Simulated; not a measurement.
Task: Each is relaxed and computed with plane-wave PAW r²SCAN. Which is the only metal?
(A) SiW, CsCl type
(B) SiO2, Pbcn (Si on 4c, O on 8d)
(C) SiC, wurtzite
(D) SiGe, Pmma (Si on 2e, Si on 2f, Ge on 2e, Ge on 2f)

Result: A, SiW, CsCl type. SiW: metal; SiO2: gap 6.75 eV (direct); SiC: gap 2.65 eV (indirect); SiGe: gap 0.55 eV (indirect). Constructed cells (a structure type filled with these elements, in neither database checked): SiW, CsCl type. Typed or built starts, not in the databases checked: SiGe, Pmma (Si on 2e, Si on 2f, Ge on 2e, Ge on 2f). Not the usual ambient phase: SiO2, Pbcn (Si on 4c, O on 8d). All cells were relaxed under the symmetry of their starts (and spin orders); stability against distortions was not tested throughout. Rows with no word on spin ran without spin polarisation. Scalar-relativistic: spin–orbit coupling is off unless named, which matters more the heavier the elements.

Potentials: the later of the program's two PAW sets.
